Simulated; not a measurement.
Al$_{2}$Pt:
```cif
data_Al2Pt
_chemical_formula_sum 'Pt1 Al2'
_space_group_name_H-M_alt 'P 1'
_space_group_IT_number 1
_cell_length_a 4.20449
_cell_length_b 4.20449
_cell_length_c 4.20449
_cell_angle_alpha 60.000
_cell_angle_beta 60.000
_cell_angle_gamma 60.000
loop_
_space_group_symop_operation_xyz
  'x, y, z'
loop_
_atom_site_label
_atom_site_type_symbol
_atom_site_fract_x
_atom_site_fract_y
_atom_site_fract_z
_atom_site_occupancy
Pt1 Pt 0.00000 0.00000 0.00000 1
Al1 Al 0.25000 0.25000 0.25000 1
Al2 Al 0.75000 0.75000 0.75000 1
```

Relaxed with PBE.

### Question
Decompose the optical modes at the zone centre into irreducible representations, and say which are infrared and Raman allowed.

### Answer
Point group m-3m: Γ_opt = T1u + T2g. Infrared: T1u. Raman: T2g.

### Question
Assign frequencies (DFPT, PBE (plane waves, PAW)).

### Answer
T1u 229, T2g 284 cm⁻¹.

Space group Fm-3m (fluorite or antifluorite type). Symmetry was held in the PBE relaxation; phonons on a q-mesh show no instability. The run is not spin-polarised. As this level gives no gap, phonon frequencies hold no LO–TO term and depend on the k-mesh and smearing (Fermi–Dirac, 0.1 eV here). Scalar-relativistic: spin–orbit coupling is off unless named, which matters more the heavier the elements.

Potentials: the later of the program's two PAW sets.
